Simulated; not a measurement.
## SiRu2 and its competing phases

Computed with an electronic-structure code, DFT PBE, scalar-relativistic, plane waves, PAW. All cells share a 420 eV cutoff and Γ-centred k meshes spaced at most about 0.3 Å⁻¹ (about 0.25 or finer for metals, 2π included). No spin polarisation.

Energies over the elements count from the elements' standard structures at the same level, with no fitted energy shifts.

All energies are static (0 K, no zero-point motion).

The competitors are the elements and 5 reference phases of this chemical system (from databases or known types: Si2Ru, Si3Ru2, Si3Ru5, SiRu, SiRu2), relaxed at the same level; other known phases may be missing.

The candidate was reached from: random cell.

```
CELL_PARAMETERS angstrom
0.00000 2.86993 2.86993
2.86993 0.00000 2.86993
2.86993 2.86993 0.00000
ATOMIC_POSITIONS crystal
Si 0.00000 0.00000 0.00000
Ru 0.75000 0.75000 0.75000
Ru 0.50000 0.50000 0.50000
```

Task: Is it stable, and against what?

Result: Not stable. Its formation energy is 0.019 eV/atom. The lowest competing mixture at this composition is this:

```json
{"phase": "Ru", "space group": "-", "source": "element", "share of atoms": "0.3333", "ΔE_f (eV/atom)": "0.000"}
{"phase": "SiRu", "space group": "P2_13 (No. 198)", "source": "Materials Project", "share of atoms": "0.6667", "ΔE_f (eV/atom)": "-0.633"}
```

The mixture lies at -0.422 eV/atom, and the candidate lies 0.44 eV/atom above it. The candidate matches no cell in the subsets of the Crystallography Open Database and the Materials Project at hand. The margin is far too high for a likely synthesis.
